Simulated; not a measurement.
An unnamed-code run. Input:

Unnamed-code input:
```yaml
crystal:
  lattice:
    - [0.0, 2.8436643082, 2.8436643082]
    - [2.8436643082, 0.0, 2.8436643082]
    - [2.8436643082, 2.8436643082, 0.0]
  atoms:
    - { symbol: Pt, position: [0.0, 0.0, 0.0] }
    - { symbol: Pt, position: [0.25, 0.25, 0.25] }
kpoints:
  mp_grid: { grid: [26, 26, 26] }
hamiltonian:
  xc: pbesol
  pseudopotentials: { paw: { folder: ./paw }, kind: paw }
scf:
  occupations: { method: fermi_dirac, width: 0.1 }
elastic: { mode: relaxed_ion, stencil: two_point, amplitude: 0.005, f_tol: 0.0005 }
```

Output (shortened):

```
Pseudopotentials: kind: paw
Pseudopotential: Pt, paw, valence charge 18
Functional definition: PBEsol
Crystal: 2 atoms, lattice volume = 45.990 Å³
Basis set: ecut = 420 eV, 893 PW (Γ), exchange–correlation on 54×54×54 points (8 copies of the dense FFT grid, shifted against one another)
Bands: 22, of which v1, the nominal top of the filled ones, is band 18 counted from 1 (17 counted from 0)
Symmetry: 48 space group operations
Space group: Fd-3m (ITA 227), of the structure as read, at distance tolerance 3.6e-5 Å
k-points: 511 of 17576
PAW frozen core: Pt, regenerated for the run's functional, and the local potential with it
Initial density: superposition of atomic densities (chi_scale 0.1, normalization cell)
Initial wavefunctions: pseudopotential atomic-orbital guess
Eigensolver: davidson
Functional: x = pbesol(κ = 0.804, μ = 0.12345679012345678), c = pbesol(β = 0.046)
all-band conjugate gradients solve this SCF's bands
the search or the solves at the SCF's close seem to have found levels that the self-consistency loop had missed (the run counts 1) …
SCF 1 converged in 10 iterations: F = -24768.286578 eV  dr2 = 5.03e-16
density extrapolation: transplant  |δρ|_rms = 4.269e-2 e/Å³  SAD shift = 8.333e-3 e/Å³
Crystal: 2 atoms, lattice volume = 45.760 Å³
Symmetry: 16 space group operations
k-points: 1330 of 17576
Initial density: handed on by an earlier stage of this run
Initial wavefunctions: those handed on with the density
SCF 2 converged in 8 iterations: F = -24768.285662 eV  dr2 = 2.49e-15
density extrapolation: first-order (α = -2.000)  |δρ|_rms = 4.268e-2 e/Å³  SAD shift = 8.271e-3 e/Å³
Crystal: 2 atoms, lattice volume = 46.220 Å³
Basis set: ecut = 420 eV, 909 PW (Γ), exchange–correlation on 54×54×54 points (8 copies of the dense FFT grid, shifted against one another)
SCF 3 converged in 7 iterations: F = -24768.286737 eV  dr2 = 7.25e-15
Crystal: 2 atoms, lattice volume = 45.990 Å³
Symmetry: 8 space group operations
k-points: 2471 of 17576
Initial wavefunctions: pseudopotential atomic-orbital guess (no wavefunctions were taken with the density)
SCF 4 converged in 10 iterations: F = -24768.286214 eV  dr2 = 1.11e-14
relax step   1: F+E_penalty+E_count = -24768.28621357 eV  Δ(F+E_penalty+E_count) = +0.000e0 eV  max|allowed force component| = 9.391e-2 eV/Å  Δτ_max = 0.0000 Å  (10 SCF iters, accepted)
density extrapolation: transplant  |δρ|_rms = 4.268e-2 e/Å³  SAD shift = 1.292e-2 e/Å³
Crystal: 2 atoms, lattice volume = 45.990 Å³
SCF 5 converged in 8 iterations: F = -24768.286575 eV  dr2 = 1.57e-14
relax step   2: F+E_penalty+E_count = -24768.28657501 eV  Δ(F+E_penalty+E_count) = -3.614e-4 eV  max|allowed force component| = 8.278e-3 eV/Å  Δτ_max = 0.0042 Å  (8 SCF iters, accepted)
density extrapolation: transplant  |δρ|_rms = 4.268e-2 e/Å³  SAD shift = 1.047e-3 e/Å³
Crystal: 2 atoms, lattice volume = 45.990 Å³
SCF 6 converged in 7 iterations: F = -24768.286578 eV  dr2 = 4.33e-15
relax step   3: F+E_penalty+E_count = -24768.28657784 eV  Δ(F+E_penalty+E_count) = -2.832e-6 eV  max|allowed force component| = 3.224e-6 eV/Å  Δτ_max = 0.0003 Å  (7 SCF iters, accepted)
Crystal: 2 atoms, lattice volume = 45.990 Å³
SCF 7 converged in 3 iterations: F = -24768.286578 eV  dr2 = 6.73e-14
Crystal: 2 atoms, lattice volume = 45.990 Å³
SCF 8 converged in 10 iterations: F = -24768.286214 eV  dr2 = 1.03e-14
relax step   1: F+E_penalty+E_count = -24768.28621357 eV  Δ(F+E_penalty+E_count) = +0.000e0 eV  max|allowed force component| = 9.391e-2 eV/Å  Δτ_max = 0.0000 Å  (10 SCF iters, accepted)
density extrapolation: transplant  |δρ|_rms = 4.268e-2 e/Å³  SAD shift = 1.188e-2 e/Å³
Crystal: 2 atoms, lattice volume = 45.990 Å³
SCF 9 converged in 8 iterations: F = -24768.286578 eV  dr2 = 1.05e-14
relax step   2: F+E_penalty+E_count = -24768.28657784 eV  Δ(F+E_penalty+E_count) = -3.643e-4 eV  max|allowed force component| = 3.980e-5 eV/Å  Δτ_max = 0.0039 Å  (8 SCF iters, accepted)
Crystal: 2 atoms, lattice volume = 45.990 Å³
SCF 10 converged in 3 iterations: F = -24768.286578 eV  dr2 = 6.85e-14
SCF converged after 10 iterations
Free energy (F): -24768.286578 eV
Harris-Foulkes:  -24768.286578 eV  (|F-HF|=3.64e-12)
Internal energy: -24768.140846 eV  (E = F + TS)
E sigma→0 (E₀):  -24768.213712 eV
Entropy (-TS):   -0.145732 eV (-72.866 meV/atom)
Fermi energy:    13.377951 eV
--- Per-component energies (eV) ---
  E_band       = -614.157426
  E_kinetic    = 1191.255903
  E_local      = -4569.181845  (includes V_loc(G=0)·N_el)
  E_nonlocal   = 415.647355
  E_hartree    = 1764.474199
  E_xc         = -458.724749
  E_vxc        = -537.339339  (∫ρ·V_xc dr)
  E_paw        = -18693.237018  (= ΣΔE_a)
  E_vpaw       = -643.490096  (= ΣTr[D̂ρ^β])
  E_aug_tail   = 0.002197  (compensation charges beyond the density's cutoff)
  E_ewald      = -4418.950951
  E_core_change = 0.574062  (= ΣΔE_core)
  E_smearing   = -0.145732  (= −TS)
  E_closure    = 0.000000  (closes the sum)
  Σ components = -24768.286578   (vs F -24768.286578, Δ=0.00e0)
--- Forces (eV/Å), atoms counted from 1 ---
  atom   1  Pt     0.00000000     0.00000000     0.00000000
  atom   2  Pt     0.00000000     0.00000000     0.00000000
  max |Σ_I F_I| component: 5.55e-17 eV/Å
--- Stress (GPa, compression-positive) ---
        0.373452       0.000000       0.000000
        0.000000       0.373452       0.000000
        0.000000       0.000000       0.373452
  P = ⅓ Tr σ = 0.3735 GPa (3.735 kbar)
  The stress holds the Pulay correction. Without it, at fixed plane waves, as pw.x and ABINIT print it: P = 0.3228 GPa
  The stress includes an estimate of the error left by incomplete SCF convergence (largest component 0.0000 GPa).
--- Band table (eV; the first three rows and the last of 511) ---
  k-point 0: bands = ["-85.3419", "-85.2290", "-39.6154", "-39.6154", "-39.6154", "-39.1724", "-39.1724", "-39.1724", "5.9862", "8.6197", "8.6197", "8.8003", "8.8003", "8.8003", "11.3971", "11.3971", "11.3971", "13.3068", "13.3068", "23.9460", "23.9603", "25.2333"]
  k-point 1: bands = ["-85.3416", "-85.2293", "-39.6161", "-39.6161", "-39.6151", "-39.1728", "-39.1717", "-39.1717", "6.0094", "8.5848", "8.5848", "8.7980", "8.8434", "8.8434", "11.3831", "11.3937", "11.3937", "13.3064", "13.3064", "23.7156", "23.9147", "24.9356"]
  k-point 2: bands = ["-85.3407", "-85.2302", "-39.6180", "-39.6180", "-39.6141", "-39.1740", "-39.1698", "-39.1698", "6.0782", "8.5236", "8.5236", "8.7913", "8.9280", "8.9280", "11.3430", "11.3849", "11.3849", "13.3048", "13.3048", "22.9523", "23.8395", "24.6531"]
  k-point 510: bands = ["-85.2856", "-85.2856", "-39.6987", "-39.6987", "-39.3961", "-39.3961", "-39.0885", "-39.0885", "8.0066", "8.0066", "8.7686", "8.7686", "10.1408", "10.1408", "10.4594", "10.4594", "13.5904", "13.5904", "14.4764", "14.4764", "16.3442", "16.3442"]
  band table: 22 of 22 bands, residual norms ≤ 1.0e-3 eV
--- Elastic constants: 2 strain directions × 2 members + reference (group order 48) ---
  dense FFT box of the reference and of every strained cell: 27×27×27
  strains applied: 11, 23; error gains: componentwise 1.00 (the most a stress slope's error grows in a printed constant), spectral 1.73 (1 for all six strains …
  C = ∂σ_k/∂η_j (tension-positive GPa; Voigt order 11 22 33 23 13 12):
       105.742    151.888    151.888      0.000      0.000      0.000
       151.888    105.742    151.888      0.000      0.000      0.000
       151.888    151.888    105.742      0.000      0.000      0.000
         0.000      0.000      0.000      0.361      0.000      0.000
         0.000      0.000      0.000      0.000      0.361      0.000
         0.000      0.000      0.000      0.000      0.000      0.361
  reference stress σ⁰ (GPa):     -0.373     -0.373     -0.373      0.000      0.000      0.000
  moduli (Voigt/Reuss/Hill, GPa): K = 136.51/136.51/136.51   G = -9.01/0.61/-4.20   E = -12.74   ν = 0.516
  mechanically stable: NO (min eigenvalue of sym C = -46.15 GPa)
  strain η (Voigt 11):  stress-route row diagonal C_11 = 105.74 GPa, energy-path curvature d²(F+E_count+ΔE)/dδ²/Ω₀ = 105.65 GPa
         δ    σ_11 (GPa)             F (eV)   n_scf  n_hpsi   n_pw
    -5.000e-3      -0.9045      -24768.2856623       8  534158    922   relax 0 steps, max|allowed force component| 2.22e-16 eV/Å
     5.000e-3       0.1529      -24768.2867371       7  482757    934   relax 0 steps, max|allowed force component| 2.22e-16 eV/Å
  strain η (Voigt 23):  stress-route row diagonal C_44 = 0.36 GPa, energy-path curvature d²(F+E_count+ΔE)/dδ²/Ω₀ = 0.45 GPa
         δ    σ_23 (GPa)             F (eV)   n_scf  n_hpsi   n_pw
    -5.000e-3      -0.0018      -24768.2865778       3  602740    930   relax 3 steps, max|allowed force component| 3.22e-6 eV/Å
     5.000e-3       0.0018      -24768.2865778       3  603179    930   relax 2 steps, max|allowed force component| 3.98e-5 eV/Å
```

Cost: very roughly 12 core-minutes on shared cores.

The start of the workflow was typed in or built on a structure type; neither database checked (COD, Materials Project) lists it. It is not the phase usual at ambient conditions (space group No. 225). The PBEsol relaxation kept the symmetry of its start. At this level the phase is mechanically unstable. The run is not spin-polarised. As this level gives no gap, shear constants depend on the k-mesh and smearing (Fermi–Dirac, 0.1 eV here). On the denser mesh and wider smearing of the elastic run this cell carries a stress of 0.4 GPa. Spin–orbit coupling is left out wherever it is not named.

Potentials: the earlier of the program's two PAW sets. The files were generated under PBE; for other functionals the program regenerates the frozen cores, and for LDA and PBEsol the local potential too.

The unnamed code is a plane-wave DFT program.
